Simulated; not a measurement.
An unnamed-code run. Input:

Unnamed-code input:
```yaml
crystal:
  lattice:
    - [0.0, 2.8808365775, 2.8808365775]
    - [2.8808365775, 0.0, 2.8808365775]
    - [2.8808365775, 2.8808365775, 0.0]
  atoms:
    - { symbol: Ge, position: [0.5, 0.5, 0.5] }
    - { symbol: Ge, position: [0.75, 0.75, 0.75] }
kpoints:
  mp_grid: { grid: [12, 12, 12] }
basis: { xc_grid: 2 }
hamiltonian:
  xc: pbe
  pseudopotentials: { paw: { folder: ./paw }, kind: paw }
scf:
  occupations: { method: gaussian, width: 0.05 }
relax:
  f_tol: 0.01
  max_steps: 60
  cell: { stress_tol: 0.008 }
output: { eigenvalues: true }
```

Output (shortened):

```
Relaxation: its limit of steps is 60 (relax.max_steps)
Pseudopotentials: kind: paw
Pseudopotential: Ge, paw, valence charge 14
Functional definition: PBE
Crystal: 2 atoms, lattice volume = 47.817 Å³
Basis set: ecut = 420 eV, 941 PW (Γ), exchange–correlation on 60×60×60 points (8 copies of the dense FFT grid, shifted against one another)
Bands: 18, of which v1, the nominal top of the filled ones, is band 14 counted from 1 (13 counted from 0)
Symmetry: 48 space group operations
Space group: Fd-3m (ITA 227), of the structure as read, at distance tolerance 3.6e-5 Å
k-points: 72 of 1728
Initial density: superposition of atomic densities (chi_scale 0.1, normalization cell)
Initial wavefunctions: pseudopotential atomic-orbital guess
Eigensolver: davidson
Functional: x = pbe(κ = 0.804, μ = 0.2195149727645171), c = pbe(β = 0.06672455060314922)
SCF iter   1: F=—  HF=-8590.007367 eV  |F-HF|=—  |Δ(HF+E_count)|=         —  Δρ=3.32e-2  dr2=4.19e-1  ethr=3.10e-3  ⟨swp⟩=5.8  Hψ=5972  notcnv=0
all-band conjugate gradients solve this SCF's bands
preconditioner: auto → Kerker (q_TF=auto, 2.495 Å⁻¹)
SCF iter   2: F=—  HF=-8590.000279 eV  |F-HF|=—  |Δ(HF+E_count)|=   7.09e-3  Δρ=2.19e-2  dr2=2.16e-1  ethr=1.50e-3  ⟨swp⟩=1.2  Hψ=1884  notcnv=0
SCF iter   3: F=—  HF=-8589.974439 eV  |F-HF|=—  |Δ(HF+E_count)|=   2.58e-2  Δρ=3.75e-3  dr2=1.21e-2  ethr=7.70e-4  ⟨swp⟩=2.0  Hψ=1587  notcnv=0
SCF iter   4: F=—  HF=-8589.978109 eV  |F-HF|=—  |Δ(HF+E_count)|=   3.67e-3  Δρ=2.14e-3  dr2=3.48e-3  ethr=4.32e-5  ⟨swp⟩=2.0  Hψ=2508  notcnv=0
SCF iter   5: F=—  HF=-8589.979606 eV  |F-HF|=—  |Δ(HF+E_count)|=   1.50e-3  Δρ=6.34e-4  dr2=1.95e-4  ethr=1.24e-5  ⟨swp⟩=2.0  Hψ=2592  notcnv=0
SCF iter   6: F=—  HF=-8589.979935 eV  |F-HF|=—  |Δ(HF+E_count)|=   3.29e-4  Δρ=1.49e-4  dr2=7.54e-6  ethr=6.98e-7  ⟨swp⟩=2.0  Hψ=2307  notcnv=0
SCF iter   7: F=—  HF=-8589.979973 eV  |F-HF|=—  |Δ(HF+E_count)|=   3.79e-5  Δρ=2.93e-5  dr2=2.82e-7  ethr=2.69e-8  ⟨swp⟩=2.0  Hψ=2307  notcnv=0
SCF iter   8: F=-8589.979974 eV  HF=-8589.979974 eV  |F-HF|=4.46e-8  |Δ(HF+E_count)|=   1.75e-6  Δρ=4.34e-6  dr2=5.79e-9  ethr=3.57e-10  ⟨swp⟩=6.7  Hψ=6028  notcnv=0
SCF 1 converged in 8 iterations: F = -8589.979974 eV  dr2 = 5.79e-9
relax step   1: F+E_penalty+E_count = -8589.97997436 eV  Δ(F+E_penalty+E_count) = +0.000e0 eV  max|allowed force component| = 4.626e-18 eV/Å  Δτ_max = 0.0000 Å  P = -0.007 GPa  Ω = 47.817 Å³  (8 SCF iters, dr2 threshold 1.00e-7 eV, accepted)
Crystal: 2 atoms, lattice volume = 47.817 Å³
Initial density: handed on by an earlier stage of this run
Initial wavefunctions: pseudopotential atomic-orbital guess (no wavefunctions were taken with the density)
iter 1 solved again at ethr=1.55e-7 eV; its pass at ethr=3.10e-3 eV (dr2=4.33e-5 eV) is discarded
SCF iter   1: F=—  HF=-8589.979974 eV  |F-HF|=—  |Δ(HF+E_count)|=         —  Δρ=4.24e-6  dr2=5.54e-9  ethr=1.55e-7  ⟨swp⟩=2.7  Hψ=9095  notcnv=0
preconditioner: auto → none
SCF iter   2: F=—  HF=-8589.979974 eV  |F-HF|=—  |Δ(HF+E_count)|=   2.07e-7  Δρ=2.35e-6  dr2=1.79e-9  ethr=1.98e-11  ⟨swp⟩=2.1  Hψ=2319  notcnv=0
SCF iter   3: F=—  HF=-8589.979974 eV  |F-HF|=—  |Δ(HF+E_count)|=   1.73e-8  Δρ=6.55e-7  dr2=1.10e-10  ethr=6.40e-12  ⟨swp⟩=2.0  Hψ=2307  notcnv=0
SCF iter   4: F=—  HF=-8589.979974 eV  |F-HF|=—  |Δ(HF+E_count)|=  1.15e-10  Δρ=3.00e-7  dr2=2.08e-11  ethr=3.93e-13 (applied; sched 1.00e-12)  ⟨swp⟩=2.0  Hψ=2211  notcnv=0
SCF iter   5: F=—  HF=-8589.979974 eV  |F-HF|=—  |Δ(HF+E_count)|=  1.82e-12  Δρ=9.88e-8  dr2=2.16e-12  ethr=7.43e-14 (applied; sched 1.00e-12)  ⟨swp⟩=2.0  Hψ=2282  notcnv=0
SCF iter   6: F=-8589.979974 eV  HF=-8589.979974 eV  |F-HF|=0.00e0  |Δ(HF+E_count)|=  1.82e-12  Δρ=2.13e-8  dr2=9.91e-14  ethr=1.00e-12  ⟨swp⟩=4.8  Hψ=4699  notcnv=0
SCF 2 converged in 6 iterations: F = -8589.979974 eV  dr2 = 9.91e-14
relax step   2: F+E_penalty+E_count = -8589.97997436 eV  Δ(F+E_penalty+E_count) = -8.198e-9 eV  max|allowed force component| = 9.252e-18 eV/Å  Δτ_max = 0.0000 Å  P = -0.007 GPa  Ω = 47.817 Å³  stress off target by 7.16e-3 GPa  SCF on the basis re-selected at this cell (its energy is not comparable with the rows above)  (6 SCF iters)
basis re-selected at this cell: Δ(F+E_penalty+E_count) = -8.198e-9 eV, ΔP =  0.000 GPa vs the last step
the relaxation is at rest under the 48 symmetry operations that the run kept from its start: a minimum is not shown …
SCF converged after 6 iterations
Stability not checked (too_few_readings)
Free energy (F): -8589.979974 eV
Harris-Foulkes:  -8589.979974 eV  (|F-HF|=0.00e0)
Internal energy: -8589.979876 eV  (E = F + TS)
E sigma→0 (E₀):  -8589.979925 eV
Entropy (-TS):   -0.000099 eV (-0.049 meV/atom)
Fermi energy:    7.831774 eV
--- Per-component energies (eV) ---
  E_band       = -316.680930
  E_kinetic    = 184.387122
  E_local      = -4578.651309  (includes V_loc(G=0)·N_el)
  E_nonlocal   = 434.633533
  E_hartree    = 2177.053303
  E_xc         = -142.741558
  E_vxc        = -129.421360  (∫ρ·V_xc dr)
  E_paw        = -4025.961441  (= ΣΔE_a)
  E_vpaw       = -581.735595  (= ΣTr[D̂ρ^β])
  E_aug_tail   = 0.000047  (compensation charges beyond the density's cutoff)
  E_ewald      = -2638.699573
  E_smearing   = -0.000099  (= −TS)
  E_closure    = 0.000000  (closes the sum)
  Σ components = -8589.979974   (vs F -8589.979974, Δ=0.00e0)
  [band-id]    e_kinetic+e_local+e_nonlocal+2·e_hartree+e_vxc+e_vpaw+e_augmentation_tail = -316.680957   (vs E_band -316.680930, Δ=-2.62e-5)
--- Forces (eV/Å), atoms counted from 1 ---
  atom   1  Ge     0.00000000     0.00000000     0.00000000
  atom   2  Ge     0.00000000     0.00000000     0.00000000
  max |Σ_I F_I| component: 6.94e-18 eV/Å
--- Stress (GPa, compression-positive) ---
       -0.007161       0.000000       0.000000
        0.000000      -0.007161       0.000000
        0.000000       0.000000      -0.007161
  P = ⅓ Tr σ = -0.0072 GPa (-0.072 kbar)
  The stress holds the Pulay correction. Without it, at fixed plane waves, as pw.x and ABINIT print it: P = -0.0338 GPa
  The stress includes an estimate of the error left by incomplete SCF convergence (largest component 0.0000 GPa).
--- Band table (eV; the first three rows and the last of 72) ---
  k-point 0: bands = ["-16.9012", "-16.9012", "-16.9012", "-16.8700", "-16.8700", "-16.6861", "-16.6861", "-16.6861", "-16.6779", "-16.6779", "-4.5260", "7.3823", "7.8418", "7.8418", "7.8418", "10.3662", "10.3662", "10.3662"]
  k-point 1: bands = ["-16.9049", "-16.9049", "-16.9002", "-16.8650", "-16.8650", "-16.6931", "-16.6931", "-16.6873", "-16.6717", "-16.6717", "-4.4455", "6.1546", "7.6874", "7.6874", "8.5441", "10.5741", "10.5741", "10.6996"]
  k-point 2: bands = ["-16.9115", "-16.9115", "-16.8974", "-16.8551", "-16.8551", "-16.7025", "-16.7025", "-16.6905", "-16.6641", "-16.6641", "-4.2072", "4.6370", "7.3554", "7.3554", "8.5896", "11.0178", "11.0178", "11.7752"]
  k-point 71: bands = ["-16.9427", "-16.9427", "-16.8191", "-16.8191", "-16.7778", "-16.7778", "-16.7502", "-16.7502", "-16.6296", "-16.6296", "-0.7639", "-0.7639", "4.1914", "4.1914", "11.9434", "11.9434", "12.5189", "12.5189"]
  band table: 18 of 18 bands, residual norms ≤ 1.0e-3 eV
--- Relaxed structure (1 steps of the walk, 1 accepted, 1 SCFs on fresh bases) ---
  F+E_penalty+E_count = -8589.97997436 eV   max|allowed force component| = 9.252e-18 eV/Å   (the final SCF, on the basis selected at the relaxed cell)
to start a new deck from the relaxed geometry:
  cell:  # Å, volume = 47.8174 Å³
    - [0.0, 2.8808365775, 2.8808365775]
    - [2.8808365775, 0.0, 2.8808365775]
    - [2.8808365775, 2.8808365775, 0.0]
  atoms:
    - { symbol: Ge, position: [0.5, 0.5, 0.5] }
    - { symbol: Ge, position: [0.75, 0.75, 0.75] }
```

Cost: about 4 core-seconds (a rough figure) on shared cores.

The PBE relaxation kept the symmetry of its start. Scalar-relativistic: spin–orbit coupling is off unless named, which matters more the heavier the elements.

Potentials: the earlier of the program's two PAW sets.

The unnamed code is a plane-wave DFT program.
